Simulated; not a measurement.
YN (rock salt, Fm-3m), PBE in a plane-wave PAW code: ε∞ = 12.7, cell volume 29.52 Å³. Infrared-active transverse modes:

```
ω_TO (cm⁻¹)  oscillator strength S_xx (e²/amu)
-----------  ---------------------------------
159.5                                    1.707
```

### Question
Compute the static dielectric constant.

### Answer
Each mode adds (4.921e7/V) S/ω²: 111.83. So ε0 = 125.

### Question
What LO frequency does the Lyddane–Sachs–Teller relation give?

### Answer
ω_LO = ω_TO √(ε0/ε∞) = 499 cm⁻¹.

The PBE relaxation kept the symmetry of its start; phonons on a q-mesh show no instability. The run is not spin-polarised. Scalar-relativistic: spin–orbit coupling is off unless named, which matters more the heavier the elements.

Potentials: the later of the program's two PAW sets.
